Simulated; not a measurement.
Geometry optimisation: input, command and trajectory.

```yaml
crystal:
  lattice:
    - [0.0, 4.5592968124, -5.1118931393]
    - [3.9484668629, -2.2796484062, -5.1118931393]
    - [-3.9484668629, -2.2796484062, -5.1118931393]
  atoms:
    - { symbol: Cd, position: [0.4722222222, -0.1944444444, 0.4722222222] }
    - { symbol: Zn, position: [0.1388888889, 0.4722222222, 0.1388888889] }
    - { symbol: Zn, position: [0.8055555556, 0.4722222222, 0.4722222222] }
    - { symbol: Zn, position: [0.4722222222, 0.1388888889, 0.1388888889] }
    - { symbol: Zn, position: [0.1388888889, 0.8055555556, 0.8055555556] }
    - { symbol: Zn, position: [0.8055555556, 0.8055555556, 0.1388888889] }
    - { symbol: Zn, position: [0.4722222222, 0.4722222222, 0.8055555556] }
    - { symbol: Zn, position: [0.8055555556, 0.1388888889, 0.8055555556] }
    - { symbol: Zn, position: [0.8611111111, 0.1944444444, 0.1944444444] }
    - { symbol: Zn, position: [0.1944444444, 0.8611111111, 0.1944444444] }
    - { symbol: Zn, position: [0.8611111111, 0.5277777778, 0.8611111111] }
    - { symbol: Zn, position: [0.5277777778, 0.5277777778, 0.1944444444] }
    - { symbol: Zn, position: [0.1944444444, 0.1944444444, 0.8611111111] }
    - { symbol: Zn, position: [0.8611111111, 0.8611111111, 0.5277777778] }
    - { symbol: Zn, position: [0.5277777778, 0.8611111111, 0.8611111111] }
    - { symbol: Zn, position: [0.1944444444, 0.5277777778, 0.5277777778] }
    - { symbol: Zn, position: [0.5277777778, 0.1944444444, 0.5277777778] }
basis:
  ecutwfc: 420
  xc_grid: 2
kpoints:
  mp_grid: { grid: [4, 4, 4], shift: [0.5, 0.5, 0.5] }
hamiltonian:
  xc: pbe
scf:
  occupations: { method: gaussian, width: 0.1 }
output:
  forces: true
  stress: false
  eigenvalues: true
  write_density: true
  write_potential: true
  elf: true
  volumetric_format: npy
relax:
  adjacent_minimum: "off"
  f_tol: 0.02
  max_steps: 60
```

```bash
dft run input.yaml --threads 4 --pin off --max-ram 8192MiB --backend cpu --events-out ev --progress --plain --runs-dir out
```

These are results of DFT PBE, scalar-relativistic, plane waves, PAW, not measurements.

The cell holds a point defect: Cd after trading places with the vacancy, neutral.

Of 11 frames 9 are shown, positions in Å and forces in eV/Å; the SCF threshold varies from step to step. The mark taken_back stands on steps that the optimiser undid.

```xyz
17
Lattice="0.0000 4.5593 -5.1119 3.9485 -2.2796 -5.1119 -3.9485 -2.2796 -5.1119" Properties=species:S:1:pos:R:3:forces:R:3 pbc="T T T" step=1 free_energy_over_end_meV_per_atom=18.68
Cd   -2.6323    1.5198   -3.8339    0.4463   -0.7438    0.0015
Zn    1.3162   -0.7599   -3.8339   -0.3528   -0.0421   -0.0060
Zn    0.0000    1.5198   -8.9458   -0.4091    0.7839    0.0035
Zn    0.0000    1.5198   -3.8339    0.3127   -0.2956    0.0130
Zn    0.0000   -3.0395   -8.9458    0.0903   -0.4863   -0.0012
Zn    2.6323    1.5198   -8.9458    0.2584    0.4530   -0.0286
Zn   -1.3162   -0.7599   -8.9458   -0.5170   -0.0014    0.0123
Zn   -2.6323    1.5198   -8.9458    0.1481    0.3238    0.0160
Zn    0.0000    3.0395   -6.3899   -0.1188    0.0829   -0.2075
Zn    2.6323   -1.5198   -6.3899    0.0851   -0.1913   -0.0428
Zn   -1.3162    0.7599  -11.5018   -0.0131    0.0883    0.0694
Zn    1.3162    0.7599   -6.3899   -0.0620    0.0440    0.2379
Zn   -2.6323   -1.5198   -6.3899    0.0321    0.0082    0.0795
Zn    1.3162    0.7599  -11.5018    0.1360    0.1490   -0.3242
Zn    0.0000   -1.5198  -11.5018    0.0022   -0.0768   -0.0374
Zn    0.0000   -1.5198   -6.3899   -0.1095   -0.0249    0.2499
Zn   -1.3162    0.7599   -6.3899    0.0709   -0.0708   -0.0351
17
Lattice="0.0000 4.5593 -5.1119 3.9485 -2.2796 -5.1119 -3.9485 -2.2796 -5.1119" Properties=species:S:1:pos:R:3:forces:R:3 pbc="T T T" step=2 free_energy_over_end_meV_per_atom=6.73
Cd   -2.5889    1.4396   -3.8329    0.0959   -0.1873   -0.0056
Zn    1.2722   -0.7614   -3.8273   -0.1555   -0.0564   -0.0019
Zn   -0.0319    1.5760   -8.9457   -0.1072    0.2491    0.0057
Zn    0.0365    1.5111   -3.8308    0.1041   -0.0748    0.0105
Zn   -0.0187   -3.0826   -8.9453    0.0091   -0.1780   -0.0049
Zn    2.6388    1.5372   -8.9576    0.0294    0.0981   -0.0252
Zn   -1.3399   -0.7604   -8.9316   -0.0893    0.0124    0.0137
Zn   -2.6182    1.5569   -8.9505    0.0742    0.1513    0.0099
Zn   -0.0063    3.0486   -6.4418   -0.0789    0.0200   -0.1492
Zn    2.6398   -1.5303   -6.4010    0.0391   -0.0875   -0.0150
Zn   -1.3167    0.7680  -11.4833    0.0189    0.0007    0.0690
Zn    1.3141    0.7637   -6.3387   -0.0156    0.0040    0.1028
Zn   -2.6283   -1.5162   -6.3656    0.0279    0.0228    0.0745
Zn    1.3273    0.7724  -11.5834    0.0727    0.0546   -0.1840
Zn    0.0028   -1.5223  -11.5109   -0.0274   -0.0132   -0.0009
Zn   -0.0067   -1.5193   -6.3276   -0.0469    0.0155    0.1490
Zn   -1.3083    0.7586   -6.4014    0.0494   -0.0312   -0.0482
17
Lattice="0.0000 4.5593 -5.1119 3.9485 -2.2796 -5.1119 -3.9485 -2.2796 -5.1119" Properties=species:S:1:pos:R:3:forces:R:3 pbc="T T T" step=3 free_energy_over_end_meV_per_atom=7.10 taken_back
Cd   -2.5939    1.3807   -3.8227    0.0746   -0.0593   -0.0376
Zn    1.1026   -0.6808   -3.8028    0.0953   -0.1204    0.0294
Zn   -0.0956    1.6065   -8.9477    0.0618    0.0180    0.0370
Zn    0.0344    1.6540   -3.8223    0.0318   -0.0188   -0.0424
Zn   -0.1921   -3.0532   -8.9036    0.0825   -0.0168    0.0311
Zn    2.5428    1.5615   -9.0323    0.0181    0.0101   -0.0108
Zn   -1.3632   -0.7240   -8.8825   -0.0524    0.0062   -0.0041
Zn   -2.6744    1.7369   -9.0170    0.0666   -0.2697    0.0240
Zn    0.0488    2.9885   -6.6013    0.0176    0.0441    0.0907
Zn    2.7191   -1.5989   -6.4115   -0.0785    0.0573   -0.0508
Zn   -1.2375    0.6952  -11.3621   -0.0874    0.0756   -0.0275
Zn    1.3814    0.7024   -6.2175   -0.0648    0.0657    0.0068
Zn   -2.5597   -1.5459   -6.3227   -0.0588    0.0131   -0.0166
Zn    1.4043    0.7415  -11.7170   -0.0991    0.0562   -0.0492
Zn    0.0516   -1.5722  -11.5198    0.0309    0.0514    0.0061
Zn    0.0343   -1.5578   -6.1746    0.0564   -0.0142   -0.0751
Zn   -1.2349    0.7051   -6.5180   -0.0945    0.1012    0.0888
17
Lattice="0.0000 4.5593 -5.1119 3.9485 -2.2796 -5.1119 -3.9485 -2.2796 -5.1119" Properties=species:S:1:pos:R:3:forces:R:3 pbc="T T T" step=4 free_energy_over_end_meV_per_atom=3.01
Cd   -2.5666    1.3888   -3.8371    0.0086   -0.0287   -0.0127
Zn    1.2353   -0.7651   -3.8139    0.0144    0.0088    0.0039
Zn   -0.0418    1.5971   -8.9405   -0.0058    0.0114    0.0042
Zn    0.0613    1.5275   -3.8265    0.0093    0.0071    0.0124
Zn   -0.0500   -3.1080   -8.9390   -0.0385   -0.0136   -0.0047
Zn    2.6269    1.5285   -8.9879   -0.0102   -0.0112   -0.0275
Zn   -1.3325   -0.7625   -8.9068   -0.0063   -0.0078    0.0171
Zn   -2.6093    1.5902   -8.9623    0.0062    0.0108    0.0006
Zn   -0.0128    3.0510   -6.5316   -0.0090    0.0088   -0.0560
Zn    2.6484   -1.5391   -6.4092    0.0058   -0.0089    0.0084
Zn   -1.3102    0.7642  -11.4343    0.0089    0.0022    0.0336
Zn    1.3157    0.7630   -6.2861    0.0014   -0.0081    0.0404
Zn   -2.6219   -1.5075   -6.3204    0.0100    0.0027    0.0409
Zn    1.3373    0.7841  -11.6803    0.0082    0.0215   -0.0837
Zn   -0.0008   -1.5196  -11.5112   -0.0120    0.0008    0.0007
Zn   -0.0098   -1.5137   -6.2469   -0.0049    0.0065    0.0487
Zn   -1.3013    0.7608   -6.4413    0.0139   -0.0022   -0.0264
17
Lattice="0.0000 4.5593 -5.1119 3.9485 -2.2796 -5.1119 -3.9485 -2.2796 -5.1119" Properties=species:S:1:pos:R:3:forces:R:3 pbc="T T T" step=5 free_energy_over_end_meV_per_atom=2.09
Cd   -2.5669    1.3635   -3.8571    0.0011   -0.0146   -0.0059
Zn    1.2435   -0.7720   -3.7962    0.0073    0.0079   -0.0048
Zn   -0.0343    1.5829   -8.9154   -0.0001    0.0047   -0.0089
Zn    0.0618    1.5227   -3.7836    0.0112    0.0017    0.0047
Zn   -0.0747   -3.1216   -8.9371   -0.0150   -0.0007    0.0061
Zn    2.6187    1.5062   -9.0850   -0.0072   -0.0042   -0.0184
Zn   -1.3296   -0.7708   -8.8782   -0.0059   -0.0095    0.0004
Zn   -2.6134    1.5836   -8.9705    0.0012    0.0017    0.0000
Zn   -0.0077    3.0599   -6.5630   -0.0024    0.0040   -0.0198
Zn    2.6499   -1.5270   -6.4272   -0.0025    0.0058    0.0030
Zn   -1.3056    0.7715  -11.4041    0.0091   -0.0070    0.0154
Zn    1.3150    0.7709   -6.2492    0.0095   -0.0074    0.0346
Zn   -2.6157   -1.4926   -6.2674   -0.0005    0.0005    0.0208
Zn    1.3383    0.8005  -11.7483   -0.0014    0.0073   -0.0329
Zn   -0.0067   -1.5043  -11.5321   -0.0109    0.0043    0.0045
Zn   -0.0070   -1.5041   -6.1959    0.0033    0.0016    0.0147
Zn   -1.2978    0.7701   -6.4650    0.0034    0.0039   -0.0136
17
Lattice="0.0000 4.5593 -5.1119 3.9485 -2.2796 -5.1119 -3.9485 -2.2796 -5.1119" Properties=species:S:1:pos:R:3:forces:R:3 pbc="T T T" step=7 free_energy_over_end_meV_per_atom=1.15
Cd   -2.5349    1.3157   -3.9165    0.0047    0.0060   -0.0367
Zn    1.2561   -0.7947   -3.8613   -0.0093    0.0049    0.0182
Zn   -0.0065    1.5579   -8.9867   -0.0030    0.0174    0.0188
Zn    0.0860    1.5119   -3.6459   -0.0040   -0.0232    0.0404
Zn   -0.0985   -3.1461   -8.8233    0.0008   -0.0071   -0.0004
Zn    2.6424    1.4730   -9.2271   -0.0166   -0.0121   -0.0277
Zn   -1.3084   -0.7892   -8.8712   -0.0171    0.0018    0.0035
Zn   -2.6118    1.5629   -8.9314    0.0175    0.0150   -0.0135
Zn   -0.0006    3.0837   -6.6815   -0.0159    0.0024   -0.0249
Zn    2.6370   -1.4979   -6.4585    0.0063   -0.0191    0.0092
Zn   -1.3335    0.7894  -11.3830   -0.0130    0.0123   -0.0106
Zn    1.2878    0.8017   -6.1232   -0.0136    0.0034   -0.0128
Zn   -2.6270   -1.4501   -6.0734    0.0085   -0.0211    0.0188
Zn    1.3326    0.8012  -11.7121    0.0343    0.0202    0.0452
Zn   -0.0385   -1.4815  -11.5361   -0.0025   -0.0089   -0.0148
Zn   -0.0192   -1.4815   -6.2908    0.0164   -0.0044   -0.0072
Zn   -1.2953    0.7830   -6.5533    0.0065    0.0125   -0.0055
17
Lattice="0.0000 4.5593 -5.1119 3.9485 -2.2796 -5.1119 -3.9485 -2.2796 -5.1119" Properties=species:S:1:pos:R:3:forces:R:3 pbc="T T T" step=8 free_energy_over_end_meV_per_atom=0.68
Cd   -2.5043    1.2754   -3.9864    0.0192   -0.0297   -0.0289
Zn    1.2696   -0.8145   -3.9259   -0.0046    0.0269    0.0088
Zn    0.0182    1.5450   -9.0534   -0.0484    0.0116    0.0332
Zn    0.1036    1.4859   -3.5041    0.0412   -0.0461   -0.0078
Zn   -0.1070   -3.1700   -8.7134    0.0069   -0.0110   -0.0124
Zn    2.6728    1.4427   -9.3084    0.0568    0.0162    0.0172
Zn   -1.2949   -0.8011   -8.8805   -0.0251   -0.0001   -0.0324
Zn   -2.6009    1.5456   -8.8933   -0.0012    0.0000   -0.0117
Zn   -0.0059    3.1106   -6.8008   -0.0176    0.0090   -0.0129
Zn    2.6241   -1.4806   -6.4704   -0.0309   -0.0065    0.0523
Zn   -1.3721    0.8132  -11.3972   -0.0034    0.0063    0.0148
Zn    1.2518    0.8371   -6.0476   -0.0224    0.0118   -0.0353
Zn   -2.6327   -1.4170   -5.8856    0.0538    0.0311   -0.0489
Zn    1.3347    0.8005  -11.6080   -0.0172   -0.0046    0.0093
Zn   -0.0694   -1.4682  -11.5514   -0.0067    0.0234   -0.0157
Zn   -0.0266   -1.4606   -6.4145    0.0009    0.0058    0.0340
Zn   -1.2935    0.7956   -6.6346   -0.0012   -0.0443    0.0364
17
Lattice="0.0000 4.5593 -5.1119 3.9485 -2.2796 -5.1119 -3.9485 -2.2796 -5.1119" Properties=species:S:1:pos:R:3:forces:R:3 pbc="T T T" step=9 free_energy_over_end_meV_per_atom=0.21
Cd   -2.4943    1.1849   -4.0100    0.0389    0.0365   -0.0401
Zn    1.2690   -0.8383   -3.9812    0.0209   -0.0073   -0.0053
Zn    0.0356    1.5079   -8.9721   -0.0092   -0.0019    0.0071
Zn    0.1161    1.3991   -3.4502   -0.0190    0.0107   -0.0082
Zn   -0.1218   -3.2179   -8.6693   -0.0269    0.0177   -0.0177
Zn    2.6828    1.3812   -9.2712   -0.0128   -0.0088    0.0149
Zn   -1.2927   -0.8315   -8.9331    0.0075    0.0096    0.0009
Zn   -2.5949    1.5231   -8.9354    0.0118    0.0038    0.0097
Zn   -0.0141    3.1783   -6.8385   -0.0035   -0.0019   -0.0150
Zn    2.6184   -1.4444   -6.3747   -0.0093    0.0124    0.0003
Zn   -1.3768    0.8653  -11.3149    0.0096   -0.0204   -0.0273
Zn    1.2395    0.8807   -6.1086    0.0115   -0.0189    0.0069
Zn   -2.6197   -1.3522   -5.8848    0.0066   -0.0047    0.0186
Zn    1.3352    0.8265  -11.5676    0.0078   -0.0060    0.0236
Zn   -0.0884   -1.4030  -11.6813   -0.0065   -0.0167    0.0228
Zn   -0.0252   -1.4398   -6.4449   -0.0147    0.0125    0.0081
Zn   -1.3010    0.8195   -6.6373   -0.0126   -0.0168    0.0007
17
Lattice="0.0000 4.5593 -5.1119 3.9485 -2.2796 -5.1119 -3.9485 -2.2796 -5.1119" Properties=species:S:1:pos:R:3:forces:R:3 pbc="T T T" step=11 free_energy_over_end_meV_per_atom=0.00
Cd   -2.4688    1.2118   -4.0279   -0.0073    0.0085    0.0117
Zn    1.2796   -0.8267   -3.9706   -0.0084    0.0029   -0.0015
Zn    0.0228    1.5269   -8.9986    0.0044    0.0037    0.0010
Zn    0.1282    1.4196   -3.4349    0.0048   -0.0060   -0.0034
Zn   -0.1029   -3.1865   -8.6885   -0.0015   -0.0136    0.0104
Zn    2.6817    1.4074   -9.2242    0.0042    0.0004    0.0004
Zn   -1.2837   -0.8163   -8.9560    0.0052   -0.0025   -0.0028
Zn   -2.5978    1.5313   -8.9251   -0.0057    0.0084   -0.0084
Zn   -0.0268    3.1653   -6.8450   -0.0076   -0.0025    0.0017
Zn    2.6070   -1.4600   -6.3880    0.0088   -0.0048    0.0035
Zn   -1.3835    0.8446  -11.3658    0.0006    0.0044   -0.0073
Zn    1.2278    0.8660   -6.1078   -0.0091   -0.0010    0.0066
Zn   -2.6174   -1.3766   -5.8777   -0.0118   -0.0004    0.0020
Zn    1.3327    0.8141  -11.5375    0.0001   -0.0028   -0.0119
Zn   -0.0890   -1.4302  -11.6229    0.0099   -0.0010   -0.0091
Zn   -0.0318   -1.4485   -6.4375    0.0040   -0.0034   -0.0012
Zn   -1.3102    0.7974   -6.6672    0.0092    0.0098    0.0082
```

Time: 5.4 min on 4 threads of Intel(R) Xeon(R) Platinum 8488C (Sapphire Rapids), on a shared host, peak memory 1.7 GiB.